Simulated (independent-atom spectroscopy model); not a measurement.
**X-ray reflectivity of LiF / GaAs**

Simulated: specular X-ray reflectivity by Parratt recursion with Névot-Croce roughness and Henke factors; no beam divergence or background; θ is the grazing angle of incidence, not 2θ. Photon energy 6930.3 eV; layers from the top.

```csv
layer,density (g/cm³),thickness (nm),roughness of its top (nm)
LiF,2.3,4.74,0.39
GaAs,5.32,substrate,0.89
```

(θ (°), log₁₀ R): (0.100, 0.00), (0.150, -0.01), (0.200, -0.01), (0.250, -0.02), (0.300, -0.04), (0.350, -0.13), (0.400, -1.07), (0.450, -1.73), (0.500, -2.33), (0.550, -3.02), (0.600, -3.84), (0.650, -3.76), (0.700, -3.41), (0.750, -3.23), (0.800, -3.15), (0.850, -3.13), (0.900, -3.15), (0.950, -3.19), (1.000, -3.25), (1.050, -3.33), (1.100, -3.43), (1.150, -3.54), (1.200, -3.67), (1.250, -3.81), (1.300, -3.97), (1.350, -4.15), (1.400, -4.34), (1.450, -4.54), (1.500, -4.74), (1.550, -4.92), (1.600, -5.05), (1.650, -5.11), (1.700, -5.13), (1.750, -5.12), (1.800, -5.10), (1.850, -5.09), (1.900, -5.10), (1.950, -5.12), (2.000, -5.15), (2.050, -5.19), (2.100, -5.25), (2.150, -5.31), (2.200, -5.38), (2.250, -5.45), (2.300, -5.53), (2.350, -5.61), (2.400, -5.70), (2.450, -5.78), (2.500, -5.85), (2.550, -5.92), (2.600, -5.99), (2.650, -6.05), (2.700, -6.11), (2.750, -6.16), (2.800, -6.22), (2.850, -6.27), (2.900, -6.32), (2.950, -6.38), (3.000, -6.43), (3.050, -6.48)

The reflectivity stays below one half from 0.4° on. Away from its ends the grid shows 2 minima deeper than 0.02 in log₁₀ R, and log₁₀ R is -6.5 at 3.05°.
